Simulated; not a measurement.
Geometry optimisation: input, command and trajectory.

```yaml
crystal:
  lattice:
    - [4.5304306362, 0.0, 0.0]
    - [0.0, 4.5304306362, 0.0]
    - [0.0, 0.0, 4.5304306362]
  atoms:
    - { symbol: Fe, position: [0.0, 0.5, 0.25], spin: 1.91 }
    - { symbol: Fe, position: [0.0, 0.5, 0.75], spin: 1.91 }
    - { symbol: Fe, position: [0.25, 0.0, 0.5], spin: 1.91 }
    - { symbol: Fe, position: [0.75, 0.0, 0.5], spin: 1.91 }
    - { symbol: Fe, position: [0.5, 0.75, 0.0], spin: 1.91 }
    - { symbol: Fe, position: [0.5, 0.25, 0.0], spin: 1.91 }
    - { symbol: Re, position: [0.0, 0.0, 0.0], spin: -0.38 }
    - { symbol: Re, position: [0.5, 0.5, 0.5], spin: -0.38 }
basis:
  ecutwfc: 420
kpoints:
  mp_grid: { grid: [4, 4, 4] }
hamiltonian:
  xc: pbe
scf:
  occupations: { method: gaussian, width: 0.1 }
  lower_state_search: "off"
output:
  forces: true
  stress: true
  eigenvalues: true
  populations: true
magnetization:
  spin_polarized: true
relax:
  adjacent_minimum: "off"
  f_tol: 0.04
  max_steps: 70
  cell: { stress_tol: 0.4 }
```

```bash
dft run input.yaml --threads 1 --pin off --max-ram 2560MiB --backend cpu --events-out ev --progress --plain --runs-dir out
```

Theory: DFT PBE, scalar-relativistic, plane waves, PAW.

Of 4 frames 4 are shown, positions in Å and forces in eV/Å; the SCF threshold varies from step to step. Steps run on the plane waves of an earlier cell, with a Pulay correction in the pressure. The basis is chosen afresh for the last frame, the zero of the energies, and at times for earlier ones too; energy and pressure step there, also at an unchanged geometry.

```xyz
8
Lattice="4.5304 0.0000 0.0000 0.0000 4.5304 0.0000 0.0000 0.0000 4.5304" Properties=species:S:1:pos:R:3:forces:R:3 pbc="T T T" step=1 free_energy_over_end_meV_per_atom=22.11 pressure_GPa=13.31
Fe    0.0000    2.2652    1.1326    0.0000    0.0000    0.0000
Fe    0.0000    2.2652    3.3978    0.0000    0.0000    0.0000
Fe    1.1326    0.0000    2.2652    0.0000    0.0000    0.0000
Fe    3.3978    0.0000    2.2652    0.0000    0.0000    0.0000
Fe    2.2652    3.3978    0.0000    0.0000    0.0000    0.0000
Fe    2.2652    1.1326    0.0000    0.0000    0.0000    0.0000
Re    0.0000    0.0000    0.0000    0.0000    0.0000    0.0000
Re    2.2652    2.2652    2.2652    0.0000    0.0000    0.0000
8
Lattice="4.5974 0.0000 0.0000 0.0000 4.5974 0.0000 0.0000 0.0000 4.5974" Properties=species:S:1:pos:R:3:forces:R:3 pbc="T T T" step=2 free_energy_over_end_meV_per_atom=0.54 pressure_GPa=0.67
Fe    0.0000    2.2987    1.1494    0.0000    0.0000    0.0000
Fe    0.0000    2.2987    3.4481    0.0000    0.0000    0.0000
Fe    1.1494    0.0000    2.2987    0.0000    0.0000    0.0000
Fe    3.4481    0.0000    2.2987    0.0000    0.0000    0.0000
Fe    2.2987    3.4481    0.0000    0.0000    0.0000    0.0000
Fe    2.2987    1.1494    0.0000    0.0000    0.0000    0.0000
Re    0.0000    0.0000    0.0000    0.0000    0.0000    0.0000
Re    2.2987    2.2987    2.2987    0.0000    0.0000    0.0000
8
Lattice="4.6011 0.0000 0.0000 0.0000 4.6011 0.0000 0.0000 0.0000 4.6011" Properties=species:S:1:pos:R:3:forces:R:3 pbc="T T T" step=3 free_energy_over_end_meV_per_atom=0.50 pressure_GPa=0.06
Fe    0.0000    2.3005    1.1503    0.0000    0.0000    0.0000
Fe    0.0000    2.3005    3.4508    0.0000    0.0000    0.0000
Fe    1.1503    0.0000    2.3005    0.0000    0.0000    0.0000
Fe    3.4508    0.0000    2.3005    0.0000    0.0000    0.0000
Fe    2.3005    3.4508    0.0000    0.0000    0.0000    0.0000
Fe    2.3005    1.1503    0.0000    0.0000    0.0000    0.0000
Re    0.0000    0.0000    0.0000    0.0000    0.0000    0.0000
Re    2.3005    2.3005    2.3005    0.0000    0.0000    0.0000
8
Lattice="4.6011 0.0000 0.0000 0.0000 4.6011 0.0000 0.0000 0.0000 4.6011" Properties=species:S:1:pos:R:3:forces:R:3 pbc="T T T" step=4 free_energy_over_end_meV_per_atom=0.00 pressure_GPa=0.10
Fe    0.0000    2.3005    1.1503    0.0000    0.0000    0.0000
Fe    0.0000    2.3005    3.4508    0.0000    0.0000    0.0000
Fe    1.1503    0.0000    2.3005    0.0000    0.0000    0.0000
Fe    3.4508    0.0000    2.3005    0.0000    0.0000    0.0000
Fe    2.3005    3.4508    0.0000    0.0000    0.0000    0.0000
Fe    2.3005    1.1503    0.0000    0.0000    0.0000    0.0000
Re    0.0000    0.0000    0.0000    0.0000    0.0000    0.0000
Re    2.3005    2.3005    2.3005    0.0000    0.0000    0.0000
```

The start puts this composition into another compound's structure type, which needn't suit it. At the end the space group is Pm-3n (tolerance 0.05 Å).

The run took 48 s on 1 thread of Arm Neoverse V2, on a shared host, peak memory 0.47 GiB.

The k mesh is coarse. Spin-orbit coupling is left out, which matters for the bands of heavy elements. 